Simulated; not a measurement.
AlPt3, in the lowest among the structures calculated here: P4/mbm (No. 127), tP16; a = b = 5.448 Å, c = 7.848 Å, α = β = γ = 90.00°; Al 4f (0.000, 0.500, 0.238); Pt 4g (0.264, 0.236, 0.000); Pt 4e (0.000, 0.000, 0.253); Pt 4h (0.195, 0.305, 0.500). All values below come from PBEsol (plane waves to 420 eV, PAW, scalar-relativistic). Element references, the lowest calculated here: Pt (Fm-3m), Al (Fm-3m).

Estimate the formation energy of this P4/mbm form of AlPt3 from the elements that PBEsol returns for this input.

-0.71 eV/atom.

Is it stable against the other phases calculated?

Yes, but AlPt is the only other compound calculated: the decomposition AlPt3 → AlPt + 2 Pt (AlPt P2₁3, Pt Fm-3m) costs 0.19 eV/atom. The known phases AlPt2 and Al3Pt5, which lie between AlPt and AlPt3 in composition, are left out, so the cost against all phases can be much smaller.

Over what range of chemical potentials is AlPt3 stable among the phases calculated here? Give the corners of its window as Δμ = μ − μ(element).


```csv
in equilibrium with,Δμ(Al) (eV),Δμ(Pt) (eV)
Pt,-2.8,0.0
AlPt,-1.7,-0.4
```

At every corner Σ nΔμ equals the formation energy, about -2.8 eV per formula unit; the corners carry the error of several atoms' energies, a few 0.01 eV.

Hull of the energies calculated here, no anion corrections, zero temperature, no zero-point energy; with AlPt2 and Al3Pt5 left out, the Al-rich end of the window is only an outer bound. Values are rounded to 0.01 eV/atom. Spin-orbit coupling is missing from these energies, which matters for elements this heavy. The compounds carry no spin polarisation.
